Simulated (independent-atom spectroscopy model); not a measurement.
Model calculation of the specular X-ray reflectivity by Parratt recursion with Névot-Croce roughness and Henke factors; no beam divergence or background; θ is the grazing angle of incidence, not 2θ. Photon energy 8047.8 eV (λ = 1.5406 Å).

Problem. A film of W lies on SiC (density 3.21 g/cm³, roughness 0.96 nm). What thickness, density and surface roughness give this curve?

(θ (°), log₁₀ R): (0.070, -0.01), (0.090, -0.01), (0.110, -0.02), (0.130, -0.02), (0.150, -0.02), (0.170, -0.02), (0.190, -0.03), (0.210, -0.03), (0.230, -0.04), (0.250, -0.04), (0.270, -0.04), (0.290, -0.05), (0.310, -0.05), (0.330, -0.06), (0.350, -0.06), (0.370, -0.07), (0.390, -0.08), (0.410, -0.09), (0.430, -0.10), (0.450, -0.12), (0.470, -0.14), (0.490, -0.17), (0.510, -0.22), (0.530, -0.34), (0.550, -0.51), (0.570, -0.71), (0.590, -0.79), (0.610, -0.97), (0.630, -1.10), (0.650, -1.07), (0.670, -1.28), (0.690, -1.43), (0.710, -1.32), (0.730, -1.41), (0.750, -1.69), (0.770, -1.67), (0.790, -1.56), (0.810, -1.68), (0.830, -1.95), (0.850, -1.92), (0.870, -1.79), (0.890, -1.87), (0.910, -2.13), (0.930, -2.20), (0.950, -2.04), (0.970, -2.03), (0.990, -2.22), (1.010, -2.42), (1.030, -2.32), (1.050, -2.22)

Solution. The curve was made with thickness 41.1 nm, density 17.91 g/cm³ and roughness 0.31 nm. In a fit the fringe spacing fixes the thickness, the fringe contrast, and the critical angle where the film's is the higher one, the density, and the decay at high angle the roughness. Three successive clear minima on this grid, from 0.83° to 1.01°, give λ/(2Δsin θ) ≈ 49 nm without a refraction correction.
